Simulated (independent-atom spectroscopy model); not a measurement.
# Ion backscattering of ScPd

Material: ScPd, density 7.103 g/cm³ (from a cell in the Crystallography Open Database). Simulated ion backscattering from a thin film (Rutherford cross sections with L'Ecuyer screening, mean atomic weights, no energy loss or resonances); ideal resolution, and atoms about as light as the ion give no peak.

Input settings:

```yaml
task: "rbs"
elements: ["Sc", "Pd"]
counts: [1, 1]
density: 7.103   # g/cm^3
ion: "He"
ion_energy: 2.3   # MeV
scattering_angle: 160   # deg
```

Conditions: 2.3 MeV ⁴He ions, scattering angle 160°.

```
energy (keV)  assignment  relative intensity  kinematic factor  cross section (b/sr)
        1627          Sc                20.7            0.7073                 0.451
        1988          Pd               100.0            0.8642                  2.18
```

Q: How do the shares of the listed intensity compare with the atomic fractions?

A: Pd: 82.9 % of the intensity, 50.0 % of the atoms; Sc: 17.1 % of the intensity, 50.0 % of the atoms. The Rutherford cross section grows roughly as Z².
